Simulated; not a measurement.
Relaxed TiO2 (anatase):

```
TiO2
1.0
   -1.88487     1.88487     4.77774
    1.88487    -1.88487     4.77774
    1.88487     1.88487    -4.77774
Ti O
2 4
Cartesian
  0.00000   0.00000   4.77774
  1.88487   0.00000   2.38887
  0.00000   0.00000   2.79526
  1.88487   0.00000   0.40639
  1.88487   0.00000   4.37135
  0.00000   0.00000   6.76021
```

In this cell atom 6 (O, nearest neighbour Ti at 1.928 Å; its periodic images, 3.77 Å or more away, move with it) is moved by s along Cartesian [111], unit vector (0.577, 0.577, 0.577); all other atoms and the cell stay fixed.

Method: PBEsol (plane waves to 420 eV, PAW, scalar-relativistic). k mesh 10×10×10 (Γ-centred), Fermi-Dirac smearing 0.05 eV. Energies are smeared free energies. The PAW data are the program's earlier set. TiO2 is run without spin polarisation. TiO2 was relaxed with its symmetry unable to fall. The zero of ΔE is the undisplaced structure.

```csv
s (Å),ΔE (meV/cell)
-0.190,195.0
-0.152,123.5
-0.114,68.7
-0.076,30.2
-0.038,7.5
0.000,0.0
0.038,7.3
0.076,28.9
0.114,withheld
0.152,114.0
0.190,177.2
```

Question: Fit a polynomial form (powers 2, 3, 4) to the given rows and predict ΔE at s = 0.114.

Answer: Least squares on the 10 given rows: ΔE = (5116)·s² + (-1311)·s³ + (1082)·s⁴, in meV/cell with s in Å; root-mean-square residual 0.09 meV/cell. At 0.114 the fit gives 64.7 meV/cell; the calculation gives 64.6 meV/cell, so the interpolation is off by 0.1 (+0.2 %). The quadratic term alone would give 66.5 meV/cell.

(A displaced cell: forces are minus the slopes of the energy, force constants its curvatures, and phonons follow from these.)
